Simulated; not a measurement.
Nb2OTe2:
```
Nb2OTe2
1.0
    4.16574     0.00000     0.00000
    0.00000     4.16574     0.00000
    0.00000     0.00000    34.00000
O Nb Te
1 2 2
Direct
  0.00000   0.00000   0.50000
  0.50000   0.00000   0.50000
  0.00000   0.50000   0.50000
  0.50000   0.50000   0.56028
  0.50000   0.50000   0.43972
```
The layer is periodic in x and y and isolated along z.

Relaxed with PBE.

Question: All from PBE in a plane-wave PAW code, unless another level is named. Give the electronic character.

Answer: metallic.

Question: Give the work function.

Answer: 4.41 eV.

Question: Next, the gap with spin–orbit coupling?

Answer: none.

Space group P4/mmm (V2Se2O-type). The layer was typed in or built on a layer type; whether it exists free-standing was not checked. Symmetry was held in the PBE relaxation. At this level the flat layer is dynamically unstable (imaginary phonons). The workflow began spin-polarised and lost its moments. Spin–orbit coupling is left out wherever it is not named.

Potentials: the later of the program's two PAW sets.
